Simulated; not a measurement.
Given:

AlN:
```yaml
crystal:
  lattice:
    - [0.00000, 2.03527, 2.03527]
    - [2.03527, 0.00000, 2.03527]
    - [2.03527, 2.03527, 0.00000]
  atoms:
    - { symbol: Al, position: [0.00000, 0.00000, 0.00000] }
    - { symbol: N, position: [0.50000, 0.50000, 0.50000] }
```

This is the PBE-relaxed structure.

Problem. All from PBE (plane waves, PAW), unless another level is named. Give the hole effective mass, band 2 of 3 at the edge.

Solution. 0.93 along [100], 0.93 along [110], 2.2 along [111] (mₑ).

Problem. Predict the formation energy from the elements (no fitted shifts).

Solution. -1.19 eV/atom.

Problem. Next, the valence-band maximum?

Solution. at Γ.

Problem. Next, the weight of the valence-edge state by species (Voronoi cells)?

Solution. N 90 %, Al 10 %.

Space group Fm-3m (rock salt). This is a known high-pressure phase of the composition, computed here at zero pressure and temperature. The PBE relaxation kept the symmetry of its start; phonons on a q-mesh show no instability. The references are the lowest solids computed at this level, not always the standard phases (solids in place of the gases).

Potentials: the later of the program's two PAW sets.

Edges and masses are those of Kohn–Sham bands, whose gap is no quasiparticle gap.
